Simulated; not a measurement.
Cr₂O₃ (corundum, space group No. 167) under volume change, PBEsol in a plane-wave PAW code, shape and atoms relaxed at each volume.

| V (Å³/atom) | E − E(relaxed) (meV/atom) | P (GPa) | gap on the k-mesh (eV) |
|---|---|---|---|
| 8.456 | 57.7 | 23.36 | 1.02 |
| 8.735 | 24.7 | 14.75 | 1.23 |
| 9.014 | 5.9 | 6.95 | 1.34 |
| 9.293 | 0.0 | 0.00 | 1.40 |
| 9.571 | 5.5 | -6.13 | 1.45 |
| 9.850 | 20.9 | -11.45 | 1.48 |
| 10.129 | 44.9 | -16.01 | 1.45 |

What does a third-order Birch–Murnaghan fit give for V₀, B₀ and B′?

V₀ = 9.29 Å³/atom, B₀ = 215 GPa, B′ = 3.1.

Space group R-3c (corundum). Symmetry was held in the PBEsol relaxation, as lowered by the spin order. The final state is antiferromagnetic, chosen from 5 collinear starts compared on coarse meshes (ties went to the first, and starts can fall back to one state), not a proven ground state. Textbook magnetic order: antiferromagnetic. No Hubbard U is applied.

Potentials: the later of the program's two PAW sets.
